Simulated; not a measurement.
Question: Each is relaxed and computed with plane-wave PAW PBEsol. Which is the only one with a gap?
(A) SiSn, CsCl type
(B) SiRu2, P4/nmm (Ru on 2a, Ru on 2c, Si on 2c)
(C) Si2Ni, P-3m1 (Ni on 1a, Si on 2d)
(D) SiGe, R-3m (Si on 6c, Ge on 6c)

Answer: D, SiGe, R-3m (Si on 6c, Ge on 6c). SiGe: gap 0.33 eV (indirect); SiSn: metal; Si2Ni: metal; SiRu2: metal. Constructed cells (a structure type filled with these elements, in neither database checked): SiSn, CsCl type; SiRu2, P4/nmm (Ru on 2a, Ru on 2c, Si on 2c). Typed or built starts, not in the databases checked: SiGe, R-3m (Si on 6c, Ge on 6c); Si2Ni, P-3m1 (Ni on 1a, Si on 2d). Not the usual ambient phase: Si2Ni, P-3m1 (Ni on 1a, Si on 2d). Began spin-polarised and lost the moments: Si2Ni, P-3m1 (Ni on 1a, Si on 2d). Unstable at this level: SiSn, CsCl type. All cells were relaxed under the symmetry of their starts (and spin orders); stability against distortions was not tested throughout. Rows with no word on spin ran without spin polarisation. Scalar-relativistic: spin–orbit coupling is off unless named, which matters more the heavier the elements.

Potentials: the earlier of the program's two PAW sets. The files were generated under PBE; for other functionals the program regenerates the frozen cores, and for LDA and PBEsol the local potential too.
